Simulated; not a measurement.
Mn$_{3}$IrN: collinear spin orders tried at one geometry (relaxed with PBE), each a single point on a coarse k-mesh and not all checked for lower states; spin gives the starting moment in μB.

A:
```yaml
crystal:
  lattice:
    - [3.89254, 0.00000, 0.00000]
    - [0.00000, 3.89254, 0.00000]
    - [0.00000, 0.00000, 7.78507]
  atoms:
    - { symbol: Ir, position: [0.00000, 0.00000, 0.00000], spin: 0.2 }
    - { symbol: Mn, position: [0.00000, 0.50000, 0.25000], spin: 2.9 }
    - { symbol: Mn, position: [0.50000, 0.00000, 0.25000], spin: 2.9 }
    - { symbol: Mn, position: [0.50000, 0.50000, 0.00000], spin: 2.9 }
    - { symbol: N, position: [0.50000, 0.50000, 0.25000], spin: -0.1 }
    - { symbol: Ir, position: [0.00000, 0.00000, 0.50000], spin: -0.2 }
    - { symbol: Mn, position: [0.00000, 0.50000, 0.75000], spin: -2.9 }
    - { symbol: Mn, position: [0.50000, 0.00000, 0.75000], spin: -2.9 }
    - { symbol: Mn, position: [0.50000, 0.50000, 0.50000], spin: -2.9 }
    - { symbol: N, position: [0.50000, 0.50000, 0.75000], spin: 0.1 }
```

B:
```yaml
crystal:
  lattice:
    - [3.89254, 0.00000, 0.00000]
    - [0.00000, 5.50488, 0.00000]
    - [0.00000, 0.00000, 5.50488]
  atoms:
    - { symbol: Ir, position: [0.00000, 0.00000, 0.00000], spin: 0.2 }
    - { symbol: Mn, position: [0.50000, 0.25000, 0.75000], spin: 2.9 }
    - { symbol: Mn, position: [0.50000, 0.75000, 0.75000], spin: 2.9 }
    - { symbol: Mn, position: [0.00000, 0.00000, 0.50000], spin: 2.9 }
    - { symbol: N, position: [0.50000, 0.00000, 0.50000], spin: -0.1 }
    - { symbol: Ir, position: [0.00000, 0.50000, 0.50000], spin: -0.2 }
    - { symbol: Mn, position: [0.50000, 0.75000, 0.25000], spin: -2.9 }
    - { symbol: Mn, position: [0.50000, 0.25000, 0.25000], spin: -2.9 }
    - { symbol: Mn, position: [0.00000, 0.50000, 0.00000], spin: -2.9 }
    - { symbol: N, position: [0.50000, 0.50000, 0.00000], spin: 0.1 }
```

C:
```yaml
crystal:
  lattice:
    - [3.89254, 0.00000, 0.00000]
    - [0.00000, 3.89254, 0.00000]
    - [0.00000, 0.00000, 3.89254]
  atoms:
    - { symbol: Ir, position: [0.00000, 0.00000, 0.00000], spin: 0.2 }
    - { symbol: Mn, position: [0.00000, 0.50000, 0.50000], spin: 2.9 }
    - { symbol: Mn, position: [0.50000, 0.00000, 0.50000], spin: 2.9 }
    - { symbol: Mn, position: [0.50000, 0.50000, 0.00000], spin: 2.9 }
    - { symbol: N, position: [0.50000, 0.50000, 0.50000], spin: -0.1 }
```

D:
```yaml
crystal:
  lattice:
    - [2.75244, 1.58912, 4.49471]
    - [-2.75244, 1.58912, 4.49471]
    - [0.00000, -3.17824, 4.49471]
  atoms:
    - { symbol: Ir, position: [0.00000, 0.00000, 0.00000], spin: 0.2 }
    - { symbol: Mn, position: [0.50000, 0.00000, 0.00000], spin: 2.9 }
    - { symbol: Mn, position: [0.00000, 0.00000, 0.50000], spin: 2.9 }
    - { symbol: Mn, position: [0.00000, 0.50000, 0.00000], spin: 2.9 }
    - { symbol: N, position: [0.75000, 0.75000, 0.75000], spin: -0.1 }
    - { symbol: Ir, position: [0.50000, 0.50000, 0.50000], spin: -0.2 }
    - { symbol: Mn, position: [0.00000, 0.50000, 0.50000], spin: -2.9 }
    - { symbol: Mn, position: [0.50000, 0.50000, 0.00000], spin: -2.9 }
    - { symbol: Mn, position: [0.50000, 0.00000, 0.50000], spin: -2.9 }
    - { symbol: N, position: [0.25000, 0.25000, 0.25000], spin: 0.1 }
```

Question: Put the candidates in order of energy, lowest first, for PBE in a plane-wave PAW code.

Answer: B (0 meV/atom), A (17 meV/atom), D (41 meV/atom), C (123 meV/atom)

Largest site moments (Löwdin): A 3.14, B 2.93, C 2.86, D 2.68 μB.

Space group Pm-3m (No. 221) when the spins are left aside: the cubic antiperovskite. The workflow started from an entry of the Crystallography Open Database (COD), which files the formula under the same space group. Whether it is the stable phase at ambient conditions was not checked. The cell was relaxed with PBE and is cubic in all four candidates; whether a distortion lowers the energy is not shown. The runs shown start from the moments given; the last run of the workflow is antiferromagnetic, chosen from 4 collinear starts compared on coarse meshes (ties went to the first, and starts can fall back to one state), not a proven ground state. The program gave a warning on the electronic state, which may not be the lowest. No Hubbard U is applied. Spin–orbit coupling is left out wherever it is not named.

Potentials: the later of the program's two PAW sets.
